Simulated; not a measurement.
WS$_{2}$, first-principles data

WS₂:
```xyz
3
Lattice="1.5939 0.9202 7.4910 -1.5939 0.9202 7.4910 0.0000 -1.8404 7.4910" Properties=species:S:1:pos:R:3 pbc="T T T"
W      0.0000     0.0000    22.4729
S      0.0000     0.0000    16.5529
S      0.0000     0.0000    13.4107
```

Space group R3m (No. 160); conventional cell a = b = 3.1877 Å, c = 22.4731 Å, α = β = 90.00°, γ = 120.00°.

Method: DFT-PBE with PAW potentials. Geometry: relaxed at this level of theory. Other levels are named where they apply.

### Cell and energy

- Volume per atom = 21.97 Å³
- Density = 6.25 g/cm³
- Formation energy from the elements (no fitted shifts) = -0.83 eV/atom

### Electronic structure

- Band gap: 1.64 eV (indirect)
- Valence-band maximum: at T
- Conduction-band minimum: off the standard path, at k = (-0.034, 0.299, -0.367) in fractions of the reciprocal vectors
- Smallest direct gap on the standard path: 1.81 eV
- Hole effective mass: 0.88, 1.5, 1.5 mₑ (principal values)
- HSE06 gap on the PBE cell: 2.14 eV

A made-up cell: these elements were put on the sites of a structure type; the Crystallography Open Database files this formula in space group No. 160, but the cells were not matched. It is not the phase usual at ambient conditions (space group No. 194). The PBE relaxation kept the symmetry of its start; its stability against distortions is not shown here. No spin polarisation was allowed. The volume moved by 21 % from the start of the relaxation. A crystal of weakly bound layers computed without a dispersion correction: the cell and the soft elastic constants depend strongly on that. The references are the lowest solids computed at this level, not always the standard phases. Scalar-relativistic: spin–orbit coupling is off unless named, which matters more the heavier the elements.

Potentials: the later of the program's two PAW sets.
